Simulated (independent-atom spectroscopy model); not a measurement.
Angle-resolved photoemission from 5.3 nm Sc on SiO₂

Calculated: angle-resolved photoelectron peak ratio of a uniform film on a substrate, with effective attenuation lengths from TPP-2M inelastic mean free paths (nominal band gaps) corrected for elastic scattering by the single-scattering albedo, Dirac-Hartree-Slater cross sections, magic-angle geometry in the dipole approximation. Angles are from the surface normal. Film Sc (2.92 g/cm³) on SiO₂ (2.2 g/cm³), photon energy 9251.7 eV, peaks Sc 1s (film) and Si 1s (substrate).

Attenuation lengths: 8.71 nm for the film peak in the film, 12.9 nm for the substrate peak in the film and 15.2 nm in the substrate.

The ratio is R = R∞·[1 − exp(−d/(L_f cos θ))]/exp(−d/(L_s cos θ)), with L_f and L_s the first two lengths and R∞ = 4.651 the ratio of the bulk signals, which holds the third.

```
emission angle (°)  film/substrate ratio
                 0                  3.20
                10                  3.26
                20                  3.44
                30                  3.78
                40                  4.37
                45                  4.81
                50                  5.40
                55                  6.24
```
